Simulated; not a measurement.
TaAgO$_{3}$ (space group R-3c)

```xyz
10
Lattice="2.7064 1.5626 4.5726 -2.7064 1.5626 4.5726 0.0000 -3.1251 4.5726" Properties=species:S:1:pos:R:3 pbc="T T T"
Ta     0.0000     0.0000     6.8589
Ta     0.0000     0.0000     0.0000
O      0.4036    -1.5626     5.7157
O      1.1514     1.1308     5.7157
O     -1.5550     0.4317     5.7157
O     -1.1514    -1.1308     8.0020
O     -0.4036     1.5626     8.0020
O      1.5550    -0.4317     8.0020
Ag     0.0000     0.0000    10.2883
Ag     0.0000     0.0000     3.4294
```

Calculation: LDA (plane waves to 420 eV, PAW, scalar-relativistic). DFPT wavenumbers on a 6×6×6 k mesh, in cm⁻¹; i marks imaginary ones, q is in fractions of the reciprocal vectors of the cell shown, and the three acoustic modes at Γ are left out. The non-analytic (LO-TO) term is not included, so polar modes at Γ have their transverse values. Spin-orbit coupling is left out, though Ta is heavy. TaAgO3 is run without spin polarisation. TaAgO3 was relaxed with its symmetry unable to fall. The relaxation of TaAgO3 began in R3c and ended in this group.

### Question
Does any mode at Γ come out imaginary?

### Answer
No imaginary mode at these points (lowest 49 cm⁻¹ at Γ); other wave vectors were not tested.

### Question
List the wavenumbers at Γ, with degeneracies.

### Answer
```tsv
q	wavenumbers (cm⁻¹)
Γ	49 (×2), 53, 66, 88, 93 (×2), 118 (×2), 147 (×2), 201 (×2), 228, 271 (×2), 290, 317, 369, 422 (×2), 501, 526 (×2), 603 (×2), 915
```
